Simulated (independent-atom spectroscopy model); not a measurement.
# Angle-resolved photoemission from 30 nm MgF₂ on Al₂O₃

Simulated: angle-resolved photoelectron peak ratio of a uniform film on a substrate, with effective attenuation lengths from TPP-2M inelastic mean free paths (nominal band gaps) corrected for elastic scattering by the single-scattering albedo, Dirac-Hartree-Slater cross sections, magic-angle geometry in the dipole approximation. Angles are from the surface normal. Film MgF₂ (3.09 g/cm³) on Al₂O₃ (3.95 g/cm³), photon energy 9251.7 eV, peaks Mg 1s (film) and Al 1s (substrate).

Attenuation lengths: 15.6 nm for the film peak in the film, 15.2 nm for the substrate peak in the film and 12.7 nm in the substrate.

The ratio is R = R∞·[1 − exp(−d/(L_f cos θ))]/exp(−d/(L_s cos θ)), with L_f and L_s the first two lengths and R∞ = 0.5709 the ratio of the bulk signals, which holds the third.

| emission angle (°) | film/substrate ratio |
| --- | --- |
| 0 | 3.51 |
| 10 | 3.64 |
| 20 | 4.06 |
| 30 | 4.98 |
| 40 | 6.91 |
| 45 | 8.71 |
| 50 | 11.7 |
| 55 | 17.2 |
